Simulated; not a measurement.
SrO (rock salt, Fm-3m), PBEsol (plane waves, PAW). The conduction-band minimum lies at X, with 3 equivalent valleys. Second derivatives d²E/dk² of the lowest band at one valley (eV·Å²), along Cartesian directions:

```csv
direction,d²E/dk²
[100],6.315
[010],19.58
[001],19.58
[110],12.95
[101],12.95
[011],19.58
```

Question: Find the principal effective masses, the density-of-states mass and the conductivity mass.

Answer: Off-diagonal terms follow from H_xy = H[110] − (H_xx + H_yy)/2, and m*/mₑ = 7.620 eV·Å² over each eigenvalue: 0.39, 0.39, 1.2. One valley's DOS mass (m₁m₂m₃)^(1/3) = 0.57, conductivity mass 3/(Σ 1/mᵢ) = 0.50 mₑ.

Question: What effective density of states Nc follows at 300 K for parabolic valleys?

Answer: Nc = 2.509e19 × 3 × (0.57)^(3/2) ≈ 3.2e19 cm⁻³.

Symmetry was held in the PBEsol relaxation. Spin–orbit coupling is left out wherever it is not named.

Potentials: the earlier of the program's two PAW sets. The files were generated under PBE; for other functionals the program regenerates the frozen cores, and for LDA and PBEsol the local potential too.

Edges and masses are those of Kohn–Sham bands, whose gap is no quasiparticle gap.
